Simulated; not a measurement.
Here is the system:

SiO$_{2}$:
```
SiO2
1.0
    3.77425     0.00000     0.00000
    0.00000     3.77425     0.00000
    0.00000     0.00000     3.77425
Si O
2 4
Direct
  0.50000   0.50000   0.50000
  0.00000   0.00000   0.00000
  0.25000   0.25000   0.25000
  0.25000   0.75000   0.75000
  0.75000   0.75000   0.25000
  0.75000   0.25000   0.75000
```

This is the r²SCAN-relaxed structure.

Question: All from r²SCAN (plane waves, PAW), unless another level is named. Give the static dielectric constant ε0 (ions relaxed, cell fixed).

Answer: 9.12.

Question: Predict the Bader charges.

Answer: Si +3.36, O -1.68 e.

Question: Give the Born charges (a third of the trace).

Answer: Si +3.86, O -1.93 e.

Space group Pn-3m. The first step of the workflow began from a Materials Project structure, measured or hypothetical; the Crystallography Open Database copy checked does not list it. It is not the phase usual at ambient conditions (space group No. 92, 152, 154). Symmetry was held in the r²SCAN relaxation; phonons on a q-mesh show no instability.

Potentials: the earlier of the program's two PAW sets. The files were generated under PBE; for other functionals the program regenerates the frozen cores, and for LDA and PBEsol the local potential too.
